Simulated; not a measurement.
PtSe2:
```
PtSe2
1.0
    5.66025     0.00000     0.00000
    0.00000     5.84100     0.00000
    0.00000     0.00000    29.00000
Pt Se
2 4
Direct
  0.00000   0.00000   0.50000
  0.50000   0.50000   0.50000
  0.11047   0.37928   0.47394
  0.88953   0.62072   0.52606
  0.38953   0.87928   0.47394
  0.61047   0.12072   0.52606
```
Free-standing layer in the xy plane with vacuum along z and no interaction between images.

Relaxed with r²SCAN+D4. Special points in fractions of this cell's reciprocal vectors: Γ (0.000, 0.000, 0.000); X (0.500, 0.000, 0.000); S (0.500, 0.500, 0.000); Y (0.000, 0.500, 0.000).

Q: List the band energies nearest the valence-band maximum at these points for r²SCAN+D4 (plane waves, PAW).

A: In eV from the valence-band maximum; about four levels below and three above (degenerate sets whole), none deeper than 8.9 eV; points with the same levels are listed once.

```
k                    below                above
-  -----------------------  -------------------
Γ  -1.26 -1.03 -0.49 -0.24       2.01 2.25 2.76
X  -1.25 -1.25 -0.08 -0.08  1.95 1.95 3.23 3.23
S  -1.25 -1.25 -0.98 -0.98  2.37 2.37 3.25 3.25
Y  -1.04 -1.04 -0.26 -0.26  2.09 2.09 2.82 2.82
```

Space group P2_1/c (puckered pentagonal (PdSe2)-type). The layer was typed in or built on a layer type; whether it exists free-standing was not checked. The cell was relaxed with r²SCAN+D4 under the symmetry of its start; whether a distortion lowers the energy is not shown. The run is not spin-polarised. Spin–orbit coupling is left out wherever it is not named.

Potentials: the later of the program's two PAW sets.
